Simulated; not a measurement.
## The Cs–Cr–B system

All numbers below come from DFT PBE, scalar-relativistic, plane waves, PAW. All cells share a 420 eV cutoff and Γ-centred k meshes spaced at most about 0.3 Å⁻¹ (about 0.25 or finer for metals, 2π included). Spin is collinear in cells that carry moments; the others ran without spin or lost their moments.

Energies over the elements count from the elements' standard structures at the same level, with no fitted energy shifts.

All energies are static (0 K, no zero-point motion). The k mesh leaves some 4 meV/atom of noise in the energy of each metallic cell. A magnetic state wasn't ruled out in cells without spin, among them Cr2B Fddd, Cr5B3 I4/mcm, CrB I4_1/amd, Cr3B4 Immm, Cr2B3 Cmcm and others. The magnetic state reached may not be the lowest.

Database cells and invented structures were relaxed alike (other known phases may be missing); the table has the lowest at each composition. The Crystallography Open Database lists cells of Cr2B, CrB, CrB2, CrB4 in space groups or compositions that no row was matched to. With those missing, distances from the hull are lower bounds, and a phase on this hull needn't be on the true one. Materials Project cells can be hypothetical. The lowest database cell of Cs (-0.003) lies slightly below the reference, and the hull starts from that value.

| phase | lowest structure | reached from | V (Å³/atom) | ΔE_f (eV/atom) | above hull (eV/atom, at least) | gap on mesh (eV) | sum of site moments (μB/atom) |
| --- | --- | --- | --- | --- | --- | --- | --- |
| Cs3B | Pm-3m (No. 221) | anti-ReO3 type (Pm-3m) | 78.7 | 0.934 | 0.936 | 0.00 | - |
| Cr3B | Fm-3m (No. 225) | BiF3 (D0_3) type (Fm-3m) | 10.1 | 0.173 | 0.457 | 0.00 | 0.00 |
| Cs2B | Fm-3m (No. 225) | anti-fluorite type (Fm-3m) | 47.8 | 1.312 | 1.314 | 0.00 | - |
| Cr2B | Fddd (No. 70) | a Materials Project cell | 9.4 | -0.379 | 0.000 | 0.00 | - |
| Cr5B3 | I4/mcm (No. 140) | a cell as deposited in COD | 9.2 | -0.424 | 0.000 | 0.00 | - |
| CsB | P6_3/mmc (No. 194) | random cell | 25.6 | 0.412 | 0.414 | 0.00 | - |
| CrB | I4_1/amd (No. 141) | a Materials Project cell | 8.3 | -0.536 | 0.000 | 0.00 | - |
| Cs3B4 | P-43m (No. 215) | Ge3As4 type (P-43m) | 30.5 | 1.130 | 1.131 | 0.00 | - |
| Cr3B4 | Immm (No. 71) | a cell as deposited in COD | 8.0 | -0.464 | 0.024 | 0.00 | - |
| Cs2B3 | P6/mmm (No. 191) | random cell | 31.1 | 0.310 | 0.311 | 0.00 | - |
| Cr2B3 | Cmcm (No. 63) | a cell as deposited in COD | 7.8 | -0.432 | 0.036 | 0.00 | - |
| CsB2 | C2/c (No. 15) | BaN2 type (C2/c) | 20.6 | 0.703 | 0.704 | 0.00 | - |
| CrB2 | P6_3/mmc (No. 194) | a cell proposed by chemical analogy | 7.8 | -0.423 | 0.000 | 0.00 | 0.00 |
| Cs2B5 | R-3m (No. 166) | random cell | 27.1 | 0.601 | 0.602 | 0.00 | - |
| CsB3 | P6_3/mmc (No. 194) | ordered superstructure of hcp | 17.3 | 0.787 | 0.787 | 0.00 | - |
| CrB3 | I4/mmm (No. 139) | TiAl3 (D0_22) type (I4/mmm) | 7.1 | 0.238 | 0.591 | 0.00 | - |
| CrB4 | Pnnm (No. 58) | a Materials Project cell | 7.4 | -0.312 | 0.000 | 0.00 | - |
| CsB5 | Pmmm (No. 47) | random cell | 27.5 | 1.061 | 1.061 | 0.00 | - |
| CrB5 | F-43m (No. 216) | ZrCu5 type (F-43m) | 6.6 | 0.511 | 0.771 | 0.00 | - |
| CsB7 | P-43m (No. 215) | Si7Ge type (P-43m) | 11.0 | 0.517 | 0.517 | 0.00 | - |
| CsCrB | P4/nmm (No. 129) | TaMoN type (P4/nmm) | 21.8 | 0.599 | 0.957 | 0.00 | 0.09 |

On the hull of the phases computed: Cr2B, Cr5B3, CrB, CrB2, CrB4. The deepest is CrB at -0.536 eV/atom. Within 10 meV/atom of the hull, too near to call: Cr2B, Cr5B3. Invented structures that reach it: CrB2.

Cr3B4 in this cell would release 24 meV/atom by parting into 42.9 % CrB2 + 57.1 % CrB (shares of atoms). It is a compound on record, and a margin this small is within the functional's error. Cr2B3 in this cell would release 36 meV/atom by parting into 60.0 % CrB2 + 40.0 % CrB (shares of atoms). It is a compound on record, and a margin this small is within the functional's error. Cs2B3 in this cell would release 0.31 eV/atom by parting into 40.0 % Cs + 60.0 % B (shares of atoms). Some structure types and database cells were kept out of the candidates from the start, so a known form may be missing.
